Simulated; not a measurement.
## Is this CrWN2 stable against decomposition?

Level of theory: DFT PBE, scalar-relativistic, plane waves, PAW. All cells share a 420 eV cutoff and Γ-centred k meshes spaced at most about 0.3 Å⁻¹ (about 0.25 or finer for metals, 2π included). Spin is collinear in cells that carry moments; the others ran without spin or lost their moments.

The zero of energy is the elements' standard structures at the same level (N₂ as a molecule); no fitted shifts are applied.

These are static total energies at zero pressure. These runs have no spin–orbit coupling, which can matter for W. Another magnetic order may lie lower.

The competitors are the elements and 12 reference phases of this chemical system (from databases or known types, among them Cr2N, Cr3N2, Cr3N4, CrN, CrN2, CrW, CrW3, CrWN2), relaxed at the same level; other known phases may be missing.

The candidate was reached from: random cell.

```cif
data_structure
_symmetry_space_group_name_H-M 'P 1'
_symmetry_Int_Tables_number 1
_cell_length_a 4.0806
_cell_length_b 4.0806
_cell_length_c 4.0806
_cell_angle_alpha 121.326
_cell_angle_beta 121.326
_cell_angle_gamma 87.719
_cell_volume 47.04
loop_
_atom_site_label
_atom_site_type_symbol
_atom_site_fract_x
_atom_site_fract_y
_atom_site_fract_z
_atom_site_occupancy
Cr1 Cr 0.00000 0.00000 0.00000 1
W1 W 0.50000 0.50000 0.00000 1
N1 N 0.50000 0.00000 0.50000 1
N2 N 0.00000 0.50000 0.50000 1
```

Problem. Where does it stand against these competitors?

Solution. Not stable. Its formation energy is 0.010 eV/atom. The lowest competing mixture at this composition is this:

| phase | space group | source | share of atoms | ΔE_f (eV/atom) |
| --- | --- | --- | --- | --- |
| Cr2N | P-31m (No. 162) | COD | 0.3750 | -0.386 |
| W2N3 | Cm (No. 8) | Materials Project | 0.6250 | -0.440 |

The mixture lies at -0.420 eV/atom, and the candidate lies 0.43 eV/atom above it. The candidate matches no cell in the subsets of the Crystallography Open Database and the Materials Project at hand. A phase this far over the hull is unlikely to be made. It carries parallel moments up to 1.8 μB, with smaller opposite ones on W.
